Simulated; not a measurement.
SiC in space group P6_222 (No. 180; Si on 3d, C on 3c) at seven volumes, PBE in a plane-wave PAW code, shape and atoms relaxed at each. One row is withheld.

```tsv
V (Å³/atom)	P (GPa)	gap on the k-mesh (eV)
8.827	24.95	0.70
9.118	15.38	0.76
9.409	7.12	0.82
9.700	0.01	0.87
9.991	-6.11	0.91
10.282	-11.37	0.95
10.573	?	?
```

Task: Fit the shown pressures and predict the withheld one.

Result: P = (3/2)B₀(x^(7/2) − x^(5/2))[1 + (3/4)(B′ − 4)(x − 1)] with x = (V₀/V)^(2/3). Least squares on the six rows gives V₀ = 9.701 Å³/atom, B₀ = 219 GPa, B′ = 3.95. At V = 10.573, x = 0.9442 and P = -15.90 GPa. The run itself gave -15.89 GPa.

Task: Do the same for the gap.

Result: A parabola in y = ln(V/V₀) gives E_g = 0.87 + (1.5)y + (-3)y² eV; at y = 0.0861 that is 0.98 eV. The run gave 0.98 eV.

The start of the workflow was typed in or built on a structure type; neither database checked (COD, Materials Project) lists it. It is not the phase usual at ambient conditions (space group No. 186, 216). The cell was relaxed with PBE under the symmetry of its start; whether a distortion lowers the energy is not shown. Its formation energy is positive at this level, so the cell may be metastable or incomplete.

Potentials: the later of the program's two PAW sets.
